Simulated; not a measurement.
Relaxed-ion elastic tensor of SrClF in space group P4/nmm (No. 129; Sr on 2c, Cl on 2c, F on 2a) in GPa (Voigt order), the unnamed program at the PBEsol level (PAW); density 4.09 g/cm³, 19.23 Å³ per atom.

```tsv
	1	2	3	4	5	6
1	92.5	29.2	41.9	0.0	0.0	0.0
2	29.2	92.5	41.9	0.0	0.0	0.0
3	41.9	41.9	77.1	0.0	0.0	0.0
4	0.0	0.0	0.0	28.0	0.0	0.0
5	0.0	0.0	0.0	0.0	28.0	0.0
6	0.0	0.0	0.0	0.0	0.0	30.5
```

Question: Is the crystal mechanically stable?

Answer: Yes: the smallest eigenvalue of C is 28.0 GPa.

Question: Work out the Voigt, Reuss and Hill averages.

Answer: K_V = 54.2, K_R = 54.2, K_H = 54.2; G_V = 27.2, G_R = 26.1, G_H = 26.7 GPa.

Question: Give Young's modulus, Poisson's ratio, Pugh's ratio and the universal anisotropy index.

Answer: E = 9KG/(3K + G) = 68.8 GPa; ν = 0.29; K/G = 2.03 (ductile by the Pugh limit of 1.75); A_U = 5G_V/G_R + K_V/K_R − 6 = 0.21.

Question: Estimate the sound speeds and the Debye temperature.

Answer: v_l = √((K + 4G/3)/ρ) = 4690 m/s, v_t = √(G/ρ) = 2550 m/s, mean 2850 m/s; Θ = (h/k)(3n/4πV)^(1/3) v_m = 317 K.

Question: Solve the Christoffel equation for the three sound speeds along x, y, z.

Answer: Eigenvalues of C_ijkl n_j n_l equal ρv². In km/s, slowest first: x 2.62, 2.73, 4.76; y 2.62, 2.73, 4.76; z 2.62, 2.62, 4.34.

Question: How much does each axis shrink under pressure?

Answer: Linear compressibilities β_i = Σ_j S_ij (j = 1 to 3): x 6.0, y 6.0, z 6.5 per TPa.

The workflow started from a Materials Project entry (that database holds measured and hypothetical structures alike); the Crystallography Open Database files this formula in space group No. 129, but the cells were not matched. Whether it is the stable phase at ambient conditions was not checked. The PBEsol relaxation kept the symmetry of its start; its stability against distortions is not shown here.

Potentials: the later of the program's two PAW sets.
